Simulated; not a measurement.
**Question.** Each is relaxed and computed with PBE (plane waves, PAW). Which is the only metal?
A) SiC, P6_3mc (Pearson symbol hP16)
B) Ta2C, P4/nmm (Ta on 2a, Ta on 2c, C on 2c)
C) SiGeC2, P-4m2 (Ge on 1c, Si on 1a, C on 2g)
D) SnC, wurtzite

**Answer.** B, Ta2C, P4/nmm (Ta on 2a, Ta on 2c, C on 2c). Ta2C: metal; SiC: gap 1.78 eV (indirect); SnC: gap 0.80 eV (direct); SiGeC2: gap 1.50 eV (indirect). Constructed cells (a structure type filled with these elements, in neither database checked): Ta2C, P4/nmm (Ta on 2a, Ta on 2c, C on 2c). Typed or built starts, not in the databases checked: SnC, wurtzite; SiGeC2, P-4m2 (Ge on 1c, Si on 1a, C on 2g). Not the usual ambient phase: SiC, P6_3mc (Pearson symbol hP16). All cells were relaxed under the symmetry of their starts (and spin orders); stability against distortions was not tested throughout. Rows with no word on spin ran without spin polarisation. Scalar-relativistic: spin–orbit coupling is off unless named, which matters more the heavier the elements.

Potentials: the later of the program's two PAW sets.
